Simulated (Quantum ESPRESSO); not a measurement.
# Al2SiGaO5N: one run as intended and one with a planted mistake

A calculation, not a measurement. The program is pw.x of Quantum ESPRESSO 7.5 (plane-wave density functional theory). The cell is made up: 10 atoms on a corundum lattice, with randomly drawn elements, strain and displacements, not relaxed. PseudoDojo standard norm-conserving files (v0.5 for PBE, v0.4.1 for LDA and PBEsol) set the functional; there is no spin polarisation, spin-orbit coupling or dispersion term, and the masses in the input are unused placeholders.

Intended input:

```
&control calculation='scf', pseudo_dir='./dojo.nc.sr.pbe.v0_5.standard.upf', outdir='./o', disk_io='medium', tprnfor=.true., tstress=.true. /
&system ibrav=0, nat=10, ntyp=5, nbnd=35, ecutwfc=84.00895049, nosym=.true., tot_charge=0,
 occupations='smearing', smearing='fd', degauss=0.0018374661
/
&electrons conv_thr=7.350e-09, electron_maxstep=60, /
ATOMIC_SPECIES
Al 1.0 Al.upf
Ga 1.0 Ga.upf
N 1.0 N.upf
O 1.0 O.upf
Si 1.0 Si.upf
CELL_PARAMETERS angstrom
2.4126 1.3929 4.373
-2.4126 1.3929 4.373
0.0 -2.7858 4.373
ATOMIC_POSITIONS angstrom
Al -0.0259 -0.0072 4.597
Al -0.0177 -0.0062 1.8386
Si -0.0049 0.0895 8.5454
Ga 0.0078 0.0416 11.1718
O -0.9114 1.3712 7.6541
O -0.6682 -1.5719 7.7003
O 1.6372 0.1644 7.5763
O 0.8772 -1.3431 5.3449
N 0.6965 1.5576 5.442
O -1.6329 -0.1449 5.4965
K_POINTS automatic
6 6 6 1 1 1
```

The log is shortened where brackets say so; the opening notice, blank lines, dates and the lines on written files are dropped, and the path of the files is cut. It prints rydbergs, bohrs and kilobars, and counts compression as positive stress. Where no state is partly filled, the Fermi energy that it prints is only some level between the filled and the empty states on the mesh, and need not lie in the true gap.

Log of the intended run:

```
     Program PWSCF v.7.5
     Parallel version (MPI & OpenMP), running on       1 processor cores
     Number of MPI processes:                 1
     Threads/MPI process:                     1
     [start-up lines left out]
     bravais-lattice index     =            0
     lattice parameter (alat)  =       9.7982  a.u.
     unit-cell volume          =     595.0214 (a.u.)^3
     number of atoms/cell      =           10
     number of atomic types    =            5
     number of electrons       =        58.00
     number of Kohn-Sham states=           35
     kinetic-energy cutoff     =      84.0090  Ry
     charge density cutoff     =     336.0358  Ry
     scf convergence threshold =      7.3E-09
     mixing beta               =       0.7000
     number of iterations used =            8  plain     mixing
     Exchange-correlation= PBE
                           (   1   4   3   4   0   0   0)
     [axes and pseudopotential details left out]
   Cartesian axes
     site n.     atom                  positions (alat units)
         1        Al     tau(   1) = (  -0.0049952  -0.0013886   0.8866007  )
         2        Al     tau(   2) = (  -0.0034137  -0.0011958   0.3546017  )
         3        Si     tau(   3) = (  -0.0009450   0.0172614   1.6481091  )
         4        Ga     tau(   4) = (   0.0015043   0.0080232   2.1546499  )
         5        O      tau(   5) = (  -0.1757772   0.2644566   1.4762085  )
         6        O      tau(   6) = (  -0.1288724  -0.3031646   1.4851188  )
         7        O      tau(   7) = (   0.3157587   0.0317070   1.4612036  )
         8        O      tau(   8) = (   0.1691812  -0.2590371   1.0308445  )
         9        N      tau(   9) = (   0.1343305   0.3004066   1.0495717  )
        10        O      tau(  10) = (  -0.3149294  -0.0279461   1.0600828  )
     number of k points=   108  Fermi-Dirac smearing, width (Ry)=  0.0018
     Number of k-points >= 100: set verbosity='high' to print them.
     Dense  grid:    61975 G-vectors     FFT dimensions: (  60,  60,  60)
     Estimated max dynamical RAM per process >      93.60 MB
     Initial potential from superposition of free atoms
     starting charge      57.9918, renormalised to      58.0000
     Starting wfcs are   45 randomized atomic wfcs
     total cpu time spent up to now is       26.6 secs
     per-process dynamical memory:    60.9 Mb
     Self-consistent Calculation
     iteration #  1     ecut=    84.01 Ry     beta= 0.70
     Davidson diagonalization with overlap
     ethr =  1.00E-02,  avg # of iterations =  3.1
     total cpu time spent up to now is      102.6 secs
     total energy              =    -356.56297454 Ry
     estimated scf accuracy    <       2.25732545 Ry
     iteration #  2     ecut=    84.01 Ry     beta= 0.70
     Davidson diagonalization with overlap
     ethr =  3.89E-03,  avg # of iterations =  2.7
     total cpu time spent up to now is      161.2 secs
     total energy              =    -357.23732493 Ry
     estimated scf accuracy    <       1.57984326 Ry
     [iterations 3 to 10 left out]
     iteration # 11     ecut=    84.01 Ry     beta= 0.70
     Davidson diagonalization with overlap
     ethr =  3.07E-11,  avg # of iterations =  2.0
     total cpu time spent up to now is      692.5 secs
     total energy              =    -357.52463218 Ry
     estimated scf accuracy    <          8.4E-09 Ry
     iteration # 12     ecut=    84.01 Ry     beta= 0.70
     Davidson diagonalization with overlap
     ethr =  1.45E-11,  avg # of iterations =  2.0
     total cpu time spent up to now is      757.6 secs
     End of self-consistent calculation
     Number of k-points >= 100: set verbosity='high' to print the bands.
     the Fermi energy is    12.1353 ev
!    total energy              =    -357.52463218 Ry
     estimated scf accuracy    <          3.7E-10 Ry
     smearing contrib. (-TS)   =       0.00000000 Ry
     internal energy E=F+TS    =    -357.52463218 Ry
     The total energy is F=E-TS. E is the sum of the following terms:
     one-electron contribution =     -99.48576060 Ry
     hartree contribution      =      97.70740155 Ry
     xc contribution           =     -98.53691825 Ry
     ewald contribution        =    -257.20935489 Ry
     convergence has been achieved in  12 iterations
     Forces acting on atoms (cartesian axes, Ry/au):
     atom    1 type  1   force =     0.02004902    0.07342674    0.01171244
     atom    2 type  1   force =    -0.02555125    0.03604916   -0.00539780
     atom    3 type  5   force =     0.02353171   -0.11810369    0.03163832
     atom    4 type  2   force =     0.03427014   -0.08049453    0.01824661
     atom    5 type  4   force =     0.00397167   -0.08241345    0.04629024
     atom    6 type  4   force =     0.00568666    0.09642585   -0.01016543
     atom    7 type  4   force =    -0.05412624    0.02501100    0.04874432
     atom    8 type  4   force =     0.03125036   -0.03320369   -0.00473004
     atom    9 type  3   force =    -0.01185463    0.02664773   -0.06215965
     atom   10 type  4   force =    -0.02722745    0.05665488   -0.07417902
     Total force =     0.268304     Total SCF correction =     0.000019
     Computing stress (Cartesian axis) and pressure
          total   stress  (Ry/bohr**3)                   (kbar)     P=       56.66
   0.00041814   0.00024185   0.00004127           61.51       35.58        6.07
   0.00024185   0.00031494  -0.00007784           35.58       46.33      -11.45
   0.00004127  -0.00007784   0.00042233            6.07      -11.45       62.13
     init_run     :     24.84s CPU     26.38s WALL (       1 calls)
     electrons    :    714.50s CPU    731.03s WALL (       1 calls)
     forces       :     11.95s CPU     12.05s WALL (       1 calls)
     stress       :     44.41s CPU     44.52s WALL (       1 calls)
     [timing details left out]
     PWSCF        :  13m16.23s CPU  13m36.25s WALL
     JOB DONE.
```

A second run has one planted mistake: the k-point mesh is too coarse. The input lines that differ, file-writing options aside:

```
- 6 6 6 1 1 1
+ 1 1 1 1 1 1
```

Its log:

```
     Program PWSCF v.7.5
     Parallel version (MPI & OpenMP), running on       1 processor cores
     Number of MPI processes:                 1
     Threads/MPI process:                     1
     [start-up lines left out]
     bravais-lattice index     =            0
     lattice parameter (alat)  =       9.7982  a.u.
     unit-cell volume          =     595.0214 (a.u.)^3
     number of atoms/cell      =           10
     number of atomic types    =            5
     number of electrons       =        58.00
     number of Kohn-Sham states=           35
     kinetic-energy cutoff     =      84.0090  Ry
     charge density cutoff     =     336.0358  Ry
     scf convergence threshold =      7.3E-09
     mixing beta               =       0.7000
     number of iterations used =            8  plain     mixing
     Exchange-correlation= PBE
                           (   1   4   3   4   0   0   0)
     [axes and pseudopotential details left out]
   Cartesian axes
     site n.     atom                  positions (alat units)
         1        Al     tau(   1) = (  -0.0049952  -0.0013886   0.8866007  )
         2        Al     tau(   2) = (  -0.0034137  -0.0011958   0.3546017  )
         3        Si     tau(   3) = (  -0.0009450   0.0172614   1.6481091  )
         4        Ga     tau(   4) = (   0.0015043   0.0080232   2.1546499  )
         5        O      tau(   5) = (  -0.1757772   0.2644566   1.4762085  )
         6        O      tau(   6) = (  -0.1288724  -0.3031646   1.4851188  )
         7        O      tau(   7) = (   0.3157587   0.0317070   1.4612036  )
         8        O      tau(   8) = (   0.1691812  -0.2590371   1.0308445  )
         9        N      tau(   9) = (   0.1343305   0.3004066   1.0495717  )
        10        O      tau(  10) = (  -0.3149294  -0.0279461   1.0600828  )
     number of k points=     1  Fermi-Dirac smearing, width (Ry)=  0.0018
                       cart. coord. in units 2pi/alat
        k(    1) = (   0.0000000   0.0000000  -0.5928393), wk =   2.0000000
     Dense  grid:    61975 G-vectors     FFT dimensions: (  60,  60,  60)
     Estimated max dynamical RAM per process >      93.60 MB
     Initial potential from superposition of free atoms
     starting charge      57.9918, renormalised to      58.0000
     Starting wfcs are   45 randomized atomic wfcs
     total cpu time spent up to now is        2.4 secs
     per-process dynamical memory:    70.2 Mb
     Self-consistent Calculation
     iteration #  1     ecut=    84.01 Ry     beta= 0.70
     Davidson diagonalization with overlap
     ethr =  1.00E-02,  avg # of iterations =  3.0
     total cpu time spent up to now is        3.2 secs
     total energy              =    -356.76542469 Ry
     estimated scf accuracy    <       2.12138535 Ry
     iteration #  2     ecut=    84.01 Ry     beta= 0.70
     Davidson diagonalization with overlap
     ethr =  3.66E-03,  avg # of iterations =  3.0
     total cpu time spent up to now is        3.9 secs
     total energy              =    -357.40245852 Ry
     estimated scf accuracy    <       1.47827582 Ry
     [iterations 3 to 9 left out]
     iteration # 10     ecut=    84.01 Ry     beta= 0.70
     Davidson diagonalization with overlap
     ethr =  5.31E-10,  avg # of iterations =  2.0
     total cpu time spent up to now is        9.7 secs
     total energy              =    -357.66912629 Ry
     estimated scf accuracy    <       0.00000004 Ry
     iteration # 11     ecut=    84.01 Ry     beta= 0.70
     Davidson diagonalization with overlap
     ethr =  7.26E-11,  avg # of iterations =  2.0
     total cpu time spent up to now is       10.5 secs
     End of self-consistent calculation
     [lines on levels left out]
     the Fermi energy is    11.9877 ev
!    total energy              =    -357.66912630 Ry
     estimated scf accuracy    <          5.5E-09 Ry
     smearing contrib. (-TS)   =       0.00000000 Ry
     internal energy E=F+TS    =    -357.66912630 Ry
     The total energy is F=E-TS. E is the sum of the following terms:
     one-electron contribution =     -99.48774313 Ry
     hartree contribution      =      97.49583132 Ry
     xc contribution           =     -98.46785960 Ry
     ewald contribution        =    -257.20935489 Ry
     convergence has been achieved in  11 iterations
     Forces acting on atoms (cartesian axes, Ry/au):
     atom    1 type  1   force =     0.02551320    0.07151944    0.01202755
     atom    2 type  1   force =    -0.02484712    0.02991980   -0.00504531
     atom    3 type  5   force =     0.02017955   -0.11244979    0.03101134
     atom    4 type  2   force =     0.03055411   -0.07593656    0.01877305
     atom    5 type  4   force =     0.00971327   -0.08407652    0.04494935
     atom    6 type  4   force =    -0.00043819    0.11175027   -0.00658318
     atom    7 type  4   force =    -0.05039592    0.00480945    0.04320582
     atom    8 type  4   force =     0.03650031   -0.03372206   -0.01332864
     atom    9 type  3   force =    -0.00322363    0.00965532   -0.06038310
     atom   10 type  4   force =    -0.04355559    0.07853064   -0.06462688
     Total force =     0.270735     Total SCF correction =     0.000167
     Computing stress (Cartesian axis) and pressure
          total   stress  (Ry/bohr**3)                   (kbar)     P=       13.64
   0.00004759   0.00028483  -0.00009993            7.00       41.90      -14.70
   0.00028483  -0.00003306  -0.00020233           41.90       -4.86      -29.76
  -0.00009993  -0.00020233   0.00026361          -14.70      -29.76       38.78
     init_run     :      2.12s CPU      2.19s WALL (       1 calls)
     electrons    :      7.89s CPU      8.47s WALL (       1 calls)
     forces       :      0.33s CPU      0.36s WALL (       1 calls)
     stress       :      0.80s CPU      0.82s WALL (       1 calls)
     [timing details left out]
     PWSCF        :     11.34s CPU     12.08s WALL
     JOB DONE.
```

|  | intended run | run with the mistake |
| --- | --- | --- |
| free energy (eV) | -4864.370 | -4866.336 |
| smearing term -TS (eV) | 0.0000 | 0.0000 |
| pressure (GPa) | 5.67 | 1.36 |
| largest force component (eV/Å) | 3.037 | 2.891 |
| largest change of a force component (eV/Å) |  | 0.562 |
| iterations | 12 | 11 |

For scale, a rerun of the intended cell at 1437 eV and a 8 x 8 x 8 mesh moved values by no more than 0.003 eV in energy, 0.02 GPa in stress and 0.002 eV/Å in force.